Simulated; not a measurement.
The relaxed structure here is a generated cell of W: the first start was made by a random draw of sites in a space group, and the end was not matched to a known phase here, so it may be hypothetical. Known forms of W include space group No. 229.

A relaxed structure of W. Space group Fd-3m (No. 227). Level of theory: PBEsol (plane waves to 420 eV, PAW, scalar-relativistic).

```cif
data_W4
_chemical_formula_sum 'W4'
_space_group_name_H-M_alt 'P 1'
_space_group_IT_number 1
_cell_length_a 5.19798
_cell_length_b 5.19798
_cell_length_c 5.19798
_cell_angle_alpha 60.000
_cell_angle_beta 60.000
_cell_angle_gamma 60.000
loop_
_space_group_symop_operation_xyz
  'x, y, z'
loop_
_atom_site_label
_atom_site_type_symbol
_atom_site_fract_x
_atom_site_fract_y
_atom_site_fract_z
_atom_site_occupancy
W1 W 0.62500 0.62500 0.62500 1
W2 W 0.62500 0.62500 0.12500 1
W3 W 0.62500 0.12500 0.62500 1
W4 W 0.12500 0.62500 0.62500 1
```

Volume per atom: 24.83 Å³
Band gap: no gap (metallic)
Density of states at the Fermi level: about 0.96 states/eV/atom (0.05 eV Fermi–Dirac broadening, 11×11×11 k-mesh)
Shortest distances: W–W 2.60 Å
k-mesh: 11×11×11

No spin polarisation in the result.

The run could not lower the symmetry of its start; a shaken copy of this end point relaxes with PBEsol to Im-3m (No. 229), 2.57 eV/atom lower.
